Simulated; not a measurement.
Ti2Cu (MoSi2 or CaC2 type), relaxed with r²SCAN (plane waves, PAW): a = 2.922 Å, b = 2.922 Å, c = 10.682 Å, α = 90.00°, β = 90.00°, γ = 90.00°.

ΔH_f (eV/atom): -0.12

Task: The same phase is relaxed and computed with PBE in the same code. What are the cell and these values now?

Result: a = 2.939 Å, b = 2.939 Å, c = 10.751 Å, α = 90.00°, β = 90.00°, γ = 90.00°.

ΔH_f (eV/atom): -0.12

Standing as an ambient phase not checked: Ti2Cu, MoSi2 or CaC2 type. Perhaps ordered models of mixed-site phases: Ti2Cu, MoSi2 or CaC2 type. All cells were relaxed under the symmetry of their starts (and spin orders); stability against distortions was not tested throughout. Rows with no word on spin ran without spin polarisation.

Potentials: the later of the program's two PAW sets.

The program is a plane-wave DFT code.

Formation energies count from the lowest solids of the elements computed at the same level, not from gases.
